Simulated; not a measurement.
One crystal and one scan (energy over volume and axial ratio) at two levels, PBEsol (plane waves to 420 eV, PAW, scalar-relativistic) and PBE (plane waves to 420 eV, PAW, scalar-relativistic), each from its own relaxed cell and on its own mesh. The cell shown is that of PBEsol.

SnS (rock salt)

```
SnS
1.0
    0.00000     2.87189     2.87189
    2.87189     0.00000     2.87189
    2.87189     2.87189     0.00000
Sn S
1 1
Direct
  0.50000   0.50000   0.50000
  0.00000   0.00000   0.00000
```

Two coordinates are scanned: the volume, and the ratio of the stretch along z (the conventional c axis) to the stretch across it. Atoms keep their fractional coordinates.

The energy includes the smearing's −TS. SnS was relaxed with its symmetry unable to fall. The relaxation of SnS began in P3_121 and ended in this group. This is one of several known forms of SnS; the measured ambient cells at hand have space group No. 62. As the smearing reaches across the gap at some points, the response to shear is sensitive to the k mesh, so small differences along c/a are uncertain. Percentages come from the unrounded values. Both scans cover V/V₀ from 0.960 to 1.040 and (c/a)/(c/a)₀ from 0.920 to 1.080.

Results of PBEsol:

- Lattice constant a (Å): 5.744
- Shear modulus C′ = (C11 − C12)/2 (fit, atoms clamped) (GPa): 69

Problem. What does PBE give for the same quantities?

Solution. 
```tsv
quantity	PBE	PBEsol − PBE
Lattice constant a (Å)	5.849	-0.105 (-1.8 %)
Shear modulus C′ = (C11 − C12)/2 (fit, atoms clamped) (GPa)	57	+12 (+20 %)
```

PBEsol gives the higher value for: shear modulus C′. PBEsol gives the lower value for: lattice constant a. (PBE) At this level the filled and empty bands of SnS come within 0.03 eV of each other at the k-points sampled. Neither level is exact: the differences show how much the result hangs on the functional.

(Under strain, the slope of the energy per volume gives the stress and its curvature an elastic modulus.)
